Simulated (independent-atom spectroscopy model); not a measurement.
Model calculation of the angle-resolved photoelectron peak ratio of a uniform film on a substrate, with effective attenuation lengths from TPP-2M inelastic mean free paths (nominal band gaps) corrected for elastic scattering by the single-scattering albedo, Dirac-Hartree-Slater cross sections, magic-angle geometry in the dipole approximation. Angles are from the surface normal. Film ZrO₂ (5.26 g/cm³) on InP (4.81 g/cm³), photon energy 1486.7 eV, peaks O 1s (film) and In 3d5/2 (substrate).

Attenuation lengths: 1.62 nm for the film peak in the film, 1.74 nm for the substrate peak in the film and 1.98 nm in the substrate.

Problem. The model is R = R∞·[1 − exp(−d/(L_f cos θ))]/exp(−d/(L_s cos θ)), with L_f and L_s the lengths of the film and substrate peaks in the film, and R∞ = 0.4708 the ratio of the two bulk signals. How thick is the film?

```csv
emission angle (°),film/substrate ratio
0,2.72
10,2.82
20,3.13
30,3.80
40,5.19
45,6.47
50,8.59
55,12.4
```

Solution. d = 3.3 nm. At normal emission 1 − exp(−d/L_f) = 0.870 and exp(−d/L_s) = 0.150, which gives R ≈ 2.72.
